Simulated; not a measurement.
An unnamed-code run. Input:

Unnamed-code input:
```yaml
crystal:
  lattice:
    - [6.2093268253, 0.0, 0.0]
    - [0.0, 7.3250081643, 0.0]
    - [0.0, 0.0, 3.7888190539]
  atoms:
    - { symbol: Ta, position: [0.2244495693, 0.6191169841, 0.0] }
    - { symbol: Ta, position: [0.7244495693, 0.8808830159, 0.0] }
    - { symbol: Ta, position: [0.7755504307, 0.3808830159, 0.0] }
    - { symbol: Ta, position: [0.2755504307, 0.1191169841, 0.0] }
    - { symbol: O, position: [0.1986425783, 0.6563265393, 0.5] }
    - { symbol: O, position: [0.6986425783, 0.8436734607, 0.5] }
    - { symbol: O, position: [0.8013574217, 0.3436734607, 0.5] }
    - { symbol: O, position: [0.3013574217, 0.1563265393, 0.5] }
    - { symbol: O, position: [0.5, 0.5, 0.0] }
    - { symbol: O, position: [0.0, 0.0, 0.0] }
    - { symbol: O, position: [0.3896038548, 0.8598452003, 0.0] }
    - { symbol: O, position: [0.8896038548, 0.6401547997, 0.0] }
    - { symbol: O, position: [0.6103961452, 0.1401547997, 0.0] }
    - { symbol: O, position: [0.1103961452, 0.3598452003, 0.0] }
kpoints:
  mp_grid: { grid: [5, 4, 7] }
hamiltonian:
  xc: r2scan
  pseudopotentials: { paw: { folder: ./paw }, kind: paw }
scf:
  occupations: { method: gaussian, width: 0.01 }
relax:
  f_tol: 0.002
  max_steps: 60
  cell: { stress_tol: 0.015 }
output: { eigenvalues: true }
```

Output (shortened):

```
Relaxation: its limit of steps is 60 (relax.max_steps)
Pseudopotentials: kind: paw
Pseudopotential: Ta, paw, valence charge 13
Pseudopotential: O, paw, valence charge 6
Functional definition: r2SCAN
Crystal: 14 atoms, lattice volume = 172.328 Å³
Basis set: ecut = 500 eV, 4373 PW (Γ), exchange–correlation on 192×216×120 points (64 copies of the dense FFT grid, shifted against one another)
Bands: 70, of which v1, the nominal top of the filled ones, is band 56 counted from 1 (55 counted from 0)
Symmetry: 8 space group operations
Space group: Pbam (ITA 55), of the structure as read, at distance tolerance 5.6e-5 Å
k-points: 36 of 140
PAW frozen core: Ta, regenerated for the run's functional
PAW frozen core: O, regenerated for the run's functional
Initial density: superposition of atomic densities (chi_scale 0.1, normalization cell, long waves kept (reshape's long-wave potential 0.00 eV rms))
Initial wavefunctions: pseudopotential atomic-orbital guess
Eigensolver: davidson
Functional: x = r2scan, c = r2scan; τ floored in thin density (d = 2e-4 eV/Å³)
all-band conjugate gradients solve this SCF's bands
SCF 1 converged in 10 iterations: F = -45483.657414 eV  dr2 = 6.96e-8
relax step   1: F+E_penalty+E_count = -45483.65741450 eV  Δ(F+E_penalty+E_count) = +0.000e0 eV  max|allowed force component| = 3.553e-3 eV/Å  Δτ_max = 0.0000 Å  P = +0.002 GPa  Ω = 172.328 Å³  (10 SCF iters, dr2 threshold 1.00e-7 eV, accepted)
density extrapolation: transplant  |δρ|_rms = 5.921e-2 e/Å³  SAD shift = 4.005e-4 e/Å³
Crystal: 14 atoms, lattice volume = 172.328 Å³
Initial density: handed on by an earlier stage of this run
Initial wavefunctions: those handed on with the density
SCF 2 converged in 6 iterations: F = -45483.657419 eV  dr2 = 1.03e-10
relax step   2: F+E_penalty+E_count = -45483.65741854 eV  Δ(F+E_penalty+E_count) = -4.045e-6 eV  max|allowed force component| = 3.075e-3 eV/Å  Δτ_max = 0.0003 Å  P = -0.001 GPa  Ω = 172.328 Å³  energy of the carried Pulay correction = +3.841e-7 eV  (6 SCF …
density extrapolation: transplant  |δρ|_rms = 5.921e-2 e/Å³  SAD shift = 6.255e-4 e/Å³
Crystal: 14 atoms, lattice volume = 172.324 Å³
Basis set: ecut = 500 eV, 4365 PW (Γ), exchange–correlation on 192×216×120 points (64 copies of the dense FFT grid, shifted against one another)
SCF 3 converged in 6 iterations: F = -45483.657424 eV  dr2 = 1.86e-10
relax step   3: F+E_penalty+E_count = -45483.65742410 eV  Δ(F+E_penalty+E_count) = -5.554e-6 eV  max|allowed force component| = 1.847e-3 eV/Å  Δτ_max = 0.0004 Å  P = -0.001 GPa  Ω = 172.324 Å³  energy of the carried Pulay correction = +2.407e-6 eV  (6 SCF …
Crystal: 14 atoms, lattice volume = 172.324 Å³
Initial wavefunctions: pseudopotential atomic-orbital guess (no wavefunctions were taken with the density)
SCF 4 converged in 4 iterations: F = -45483.657428 eV  dr2 = 1.07e-11
relax step   4: F+E_penalty+E_count = -45483.65742762 eV  Δ(F+E_penalty+E_count) = -3.528e-6 eV  max|allowed force component| = 1.845e-3 eV/Å  Δτ_max = 0.0000 Å  P = -0.001 GPa  Ω = 172.324 Å³  stress off target by 7.25e-3 GPa  SCF on the basis re-selected at …
SCF converged after 4 iterations
Stability not checked: this state was not tested for a lower state beside it, because too few of the mixer's solves of this state at the end of the SCF gave a …
Free energy (F): -45483.657428 eV
Harris-Foulkes:  -45483.657428 eV  (|F-HF|=4.37e-11)
Internal energy: -45483.657428 eV  (E = F + TS)
E sigma→0 (E₀):  -45483.657428 eV
Fermi energy:    9.786872 eV
--- Per-component energies (eV) ---
  E_band       = -1024.105467
  E_kinetic    = 3247.915189
  E_local      = -7233.266742  (includes V_loc(G=0)·N_el)
  E_nonlocal   = 484.408963
  E_hartree    = 2640.747812
  E_xc         = -1926.324024
  E_vxc        = -2052.287769  (∫ρ·V_xc dr)
  E_paw        = -34981.316247  (= ΣΔE_a)
  E_vpaw       = -869.034896  (= ΣTr[D̂ρ^β])
  E_aug_tail   = 0.002927  (compensation charges beyond the density's cutoff)
  E_vtau       = 116.661335  (kinetic-family band-sum trace: ∫τ·v_τ [+ j·A + Jᵃ·Aᵃ] dr)
  E_ewald      = -7712.479743
  E_core_change = -3.345562  (= ΣΔE_core)
  E_smearing   =  0.000000  (= −TS)
  E_closure    = 0.000000  (closes the sum)
  Σ components = -45483.657428   (vs F -45483.657428, Δ=0.00e0)
--- Forces (eV/Å), atoms counted from 1 ---
  atom   1  Ta    -0.00184459    -0.00162550     0.00000000
  atom   2  Ta    -0.00184459     0.00162550     0.00000000
  atom   3  Ta     0.00184459     0.00162550     0.00000000
  atom   4  Ta     0.00184459    -0.00162550     0.00000000
  atom   5  O      0.00011281     0.00015807     0.00000000
  atom   6  O      0.00011281    -0.00015807     0.00000000
  atom   7  O     -0.00011281    -0.00015807     0.00000000
  atom   8  O     -0.00011281     0.00015807     0.00000000
  atom   9  O      0.00000000     0.00000000     0.00000000
  atom  10  O      0.00000000     0.00000000     0.00000000
  atom  11  O     -0.00066821     0.00169937     0.00000000
  atom  12  O     -0.00066821    -0.00169937     0.00000000
  atom  13  O      0.00066821    -0.00169937     0.00000000
  atom  14  O      0.00066821     0.00169937     0.00000000
  max |Σ_I F_I| component: 4.34e-19 eV/Å
--- Stress (GPa, compression-positive) ---
        0.003794       0.000000       0.000000
        0.000000      -0.007247       0.000000
        0.000000       0.000000      -0.000533
  P = ⅓ Tr σ = -0.0013 GPa (-0.013 kbar)
  The stress holds the Pulay correction. Without it, at fixed plane waves, as pw.x and ABINIT print it: P = -0.0991 GPa
  The stress includes an estimate of the error left by incomplete SCF convergence (largest component  0.0000 GPa …
--- Band table (eV; the first three rows and the last of 36) ---
  k-point 0: bands = ["-61.2784", "-61.2741", "-61.2711", "-61.2710", "-27.3171", "-27.2616", "-27.2486", "-27.2218", "-27.1748", "-27.1189", "-27.0211", "-27.0179", "-27.0171", "-27.0091", "-27.0023", "-27.0021", "-11.2251", "-10.2604", "-10.1908", …
  k-point 1: bands = ["-61.2783", "-61.2740", "-61.2709", "-61.2708", "-27.3156", "-27.2603", "-27.2473", "-27.2206", "-27.1736", "-27.1177", "-27.0523", "-27.0398", "-27.0330", "-27.0330", "-27.0165", "-27.0159", "-11.1765", "-10.2411", "-10.1406", …
  k-point 2: bands = ["-61.2780", "-61.2736", "-61.2706", "-61.2705", "-27.3123", "-27.2571", "-27.2443", "-27.2177", "-27.1709", "-27.1229", "-27.1134", "-27.1079", "-27.1010", "-27.1005", "-27.0139", "-27.0132", "-11.0962", "-10.2187", "-10.0987", …
  k-point 35: bands = ["-61.2755", "-61.2755", "-61.2704", "-61.2704", "-27.2674", "-27.2674", "-27.2144", "-27.2144", "-27.1667", "-27.1667", "-27.1573", "-27.1573", "-27.1502", "-27.1502", "-27.0316", "-27.0316", "-10.3151", "-10.3151", "-10.0111", …
  band table: 70 of 70 bands, residual norms ≤ 1.0e-3 eV
--- Relaxed structure (3 steps of the walk, 3 accepted, 1 SCFs on fresh bases) ---
  F+E_penalty+E_count = -45483.65742762 eV   max|allowed force component| = 1.845e-3 eV/Å   (the final SCF, on the basis selected at the relaxed cell)
to start a new deck from the relaxed geometry:
  cell:  # Å, volume = 172.3243 Å³
    - [6.209720043360044, 0.0, 0.0]
    - [0.0, 7.325214074063726, 0.0]
    - [0.0, 0.0, 3.788385897032638]
  atoms:
    - { symbol: Ta, position: [0.22446016770350116, 0.619075274982914, 0.0] }
    - { symbol: Ta, position: [0.7244601677035013, 0.8809247250170859, 0.0] }
    - { symbol: Ta, position: [0.7755398322964987, 0.38092472501708613, 0.0] }
    - { symbol: Ta, position: [0.27553983229649887, 0.11907527498291386, 0.0] }
    - { symbol: O, position: [0.19857738073784795, 0.6564036830309325, 0.49999999999999994] }
    - { symbol: O, position: [0.698577380737848, 0.8435963169690673, 0.49999999999999994] }
    - { symbol: O, position: [0.8014226192621521, 0.34359631696906734, 0.49999999999999994] }
    - { symbol: O, position: [0.3014226192621521, 0.15640368303093266, 0.49999999999999994] }
    - { symbol: O, position: [0.5, 0.49999999999999994, 0.0] }
    - { symbol: O, position: [0.0, 0.0, 0.0] }
    - { symbol: O, position: [0.3895962543835071, 0.8598346228807194, 0.0] }
    - { symbol: O, position: [0.8895962543835072, 0.6401653771192805, 0.0] }
    - { symbol: O, position: [0.6104037456164929, 0.1401653771192805, 0.0] }
    - { symbol: O, position: [0.11040374561649291, 0.35983462288071943, 0.0] }
```

Cost: about 5 core-minutes (a rough figure) on shared cores.

The start of the workflow was typed in or built on a structure type; the Crystallography Open Database copy checked does not list it. COD files the formula under space group No. 49, so this cell is another polymorph or a model. Whether it is the stable phase at ambient conditions was not checked. The r²SCAN relaxation kept the symmetry of its start; whether a distortion lowers the energy is not shown. The run is not spin-polarised. Spin–orbit coupling is left out wherever it is not named.

Potentials: the earlier of the program's two PAW sets. The files were generated under PBE; for other functionals the program regenerates the frozen cores, and for LDA and PBEsol the local potential too.

The unnamed code is a plane-wave DFT program.
